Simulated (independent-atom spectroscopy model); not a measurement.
Electron backscattering and penetration of VSiO₃

Material: VSiO₃, density 3.984 g/cm³ (from a DFT-relaxed cell). Monte Carlo simulation with 6000 electron tracks, free-atom Dirac elastic cross sections and the Joy-Luo stopping power; no straggling, secondaries or channelling.

Beam tilt 70° from the normal.

| beam (keV) | backscatter coefficient | mean exit energy / beam energy | depth holding 99 % of tracks (nm) | median deposition depth (nm) | radius holding 90 % of exits (nm) |
| --- | --- | --- | --- | --- | --- |
| 3 | 0.48 | 0.74 | 77 | 18 | 55 |
| 5 | 0.49 | 0.76 | 180 | 43 | 130 |
| 7 | 0.49 | 0.76 | 310 | 76 | 220 |

Run: 0.30 s of CPU time on 1 thread of Intel(R) Xeon(R) Processor @ 2.60GHz (shared host), peak memory 0.87 GiB.
